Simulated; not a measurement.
Hf3N4:
```xyz
14
Lattice="-3.3671 3.3671 3.3671 3.3671 -3.3671 3.3671 3.3671 3.3671 -3.3671" Properties=species:S:1:pos:R:3 pbc="T T T"
Hf     2.5254     0.0000     1.6836
Hf     1.6836     2.5254     0.0000
Hf     0.8418     0.0000     5.0507
Hf     5.0507     0.8418     0.0000
Hf     0.0000     1.6836     2.5254
Hf     0.0000     5.0507     0.8418
N      0.4479     0.4479     0.4479
N     -1.2357     1.2357     4.6028
N     -0.4479     2.9193     0.4479
N      4.6028    -1.2357     1.2357
N      0.4479    -0.4479     2.9193
N      2.1314     2.1314     2.1314
N      2.9193     0.4479    -0.4479
N      1.2357     4.6028    -1.2357
```

Cartesian axes are those of the cell as given.

Give the proper piezoelectric stress tensor with relaxed ions from plane-wave PAW PBE.

In C/m², rows x, y, z, Voigt columns; mesh uncertainty up to 0.01.
```
 0.00   0.00   0.00  -1.17   0.00   0.00
 0.00   0.00   0.00   0.00  -1.17   0.00
 0.00   0.00   0.00   0.00   0.00  -1.17
```

The elastic tensor of the same run (GPa):

```json
[
 {"": "1", "1": "383", "2": "120", "3": "120", "4": "0.0", "5": "0.0", "6": "0.0"},
 {"": "2", "1": "120", "2": "383", "3": "120", "4": "0.0", "5": "0.0", "6": "0.0"},
 {"": "3", "1": "120", "2": "120", "3": "383", "4": "0.0", "5": "0.0", "6": "0.0"},
 {"": "4", "1": "0.0", "2": "0.0", "3": "0.0", "4": "108", "5": "0.0", "6": "0.0"},
 {"": "5", "1": "0.0", "2": "0.0", "3": "0.0", "4": "0.0", "5": "108", "6": "0.0"},
 {"": "6", "1": "0.0", "2": "0.0", "3": "0.0", "4": "0.0", "5": "0.0", "6": "108"}
]
```

Convert to strain constants d = e·S.

In pC/N:
```
  0.0    0.0    0.0  -10.8    0.0    0.0
  0.0    0.0    0.0    0.0  -10.8    0.0
  0.0    0.0    0.0    0.0    0.0  -10.8
```

Space group I-43d. The PBE relaxation kept the symmetry of its start. The run is not spin-polarised. Signs of piezoelectric constants follow the polarity of the cell as given. Spin–orbit coupling is left out wherever it is not named.

Potentials: the later of the program's two PAW sets.
